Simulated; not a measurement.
A starting guess for Ge:

```yaml
crystal:
  lattice:
    - [0.00000, 2.83000, 2.83000]
    - [2.83000, 0.00000, 2.83000]
    - [2.83000, 2.83000, 0.00000]
  atoms:
    - { symbol: Ge, position: [0.50000, 0.50000, 0.50000] }
    - { symbol: Ge, position: [0.75000, 0.75000, 0.75000] }
```

**Question.** What pressure does PBEsol in a plane-wave PAW code find here?

**Answer.** 0.6 GPa.

**Question.** Cell and atoms are relaxed under the start's symmetry. What changes?

**Answer.** The volume grows by 0.9 % and the energy changes by 0 meV/atom; space group Fd-3m. Structure at the end of this first relaxation, on a coarse k-mesh:
```yaml
crystal:
  lattice:
    - [0.00000, 2.83826, 2.83826]
    - [2.83826, 0.00000, 2.83826]
    - [2.83826, 2.83826, 0.00000]
  atoms:
    - { symbol: Ge, position: [0.50000, 0.50000, 0.50000] }
    - { symbol: Ge, position: [0.75000, 0.75000, 0.75000] }
```

The PBEsol relaxation kept the symmetry of its start.

Potentials: the later of the program's two PAW sets.
